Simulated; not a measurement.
LaSe (rock salt, Fm-3m) at seven volumes, plane-wave PAW PBE, scaled uniformly. One row is withheld.

```json
[
 {"V (Å³/atom)": "25.891", "P (GPa)": "?"},
 {"V (Å³/atom)": "26.745", "P (GPa)": "4.89"},
 {"V (Å³/atom)": "27.598", "P (GPa)": "2.24"},
 {"V (Å³/atom)": "28.452", "P (GPa)": "0.00"},
 {"V (Å³/atom)": "29.305", "P (GPa)": "-1.90"},
 {"V (Å³/atom)": "30.159", "P (GPa)": "-3.50"},
 {"V (Å³/atom)": "31.012", "P (GPa)": "-4.86"}
]
```

**Question.** Fit the shown pressures and predict the withheld one.

**Answer.** P = (3/2)B₀(x^(7/2) − x^(5/2))[1 + (3/4)(B′ − 4)(x − 1)] with x = (V₀/V)^(2/3). Least squares on the six rows gives V₀ = 28.451 Å³/atom, B₀ = 68.6 GPa, B′ = 4.57. At V = 25.891, x = 1.0649 and P = 8.03 GPa. The run itself gave 8.03 GPa.

The workflow started from an entry of the Crystallography Open Database (COD). Whether it is the stable phase at ambient conditions was not checked. The cell was relaxed with PBE under the symmetry of its start; whether a distortion lowers the energy is not shown. Spin–orbit coupling is left out wherever it is not named.

Potentials: the later of the program's two PAW sets.
